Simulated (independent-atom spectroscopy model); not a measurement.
## X-ray reflectivity of V / Au / NiO / SrTiO₃

Model calculation of the specular X-ray reflectivity by Parratt recursion with Névot-Croce roughness and Henke factors; no beam divergence or background; θ is the grazing angle of incidence, not 2θ. Photon energy 10000 eV; layers from the top.

| layer | density (g/cm³) | thickness (nm) | roughness of its top (nm) |
| --- | --- | --- | --- |
| V | 6 | 1.84 | 0.51 |
| Au | 17.39 | 3.65 | 0.26 |
| NiO | 6.13 | 8.84 | 0.86 |
| SrTiO₃ | 5.12 | substrate | 0.53 |

(θ (°), log₁₀ R): (0.100, -0.02), (0.150, -0.03), (0.200, -0.04), (0.250, -0.07), (0.300, -0.16), (0.350, -0.33), (0.400, -0.54), (0.450, -0.72), (0.500, -0.91), (0.550, -1.16), (0.600, -1.49), (0.650, -1.84), (0.700, -2.15), (0.750, -2.43), (0.800, -2.77), (0.850, -3.21), (0.900, -3.80), (0.950, -4.53), (1.000, -4.59), (1.050, -4.34), (1.100, -4.30), (1.150, -4.37), (1.200, -4.29), (1.250, -4.05), (1.300, -3.87), (1.350, -3.81), (1.400, -3.84), (1.450, -3.91), (1.500, -3.95), (1.550, -3.94), (1.600, -3.96), (1.650, -4.03), (1.700, -4.15), (1.750, -4.24), (1.800, -4.30), (1.850, -4.33), (1.900, -4.39), (1.950, -4.49), (2.000, -4.59), (2.050, -4.66), (2.100, -4.71), (2.150, -4.77), (2.200, -4.85), (2.250, -4.96), (2.300, -5.05), (2.350, -5.12), (2.400, -5.18), (2.450, -5.25), (2.500, -5.33), (2.550, -5.42), (2.600, -5.50), (2.650, -5.55), (2.700, -5.60), (2.750, -5.66), (2.800, -5.73), (2.850, -5.79), (2.900, -5.85), (2.950, -5.89), (3.000, -5.93), (3.050, -5.99)

The reflectivity stays below one half from 0.35° on. Away from its ends the grid shows 2 minima deeper than 0.02 in log₁₀ R, and log₁₀ R is -6.0 at 3.05°.
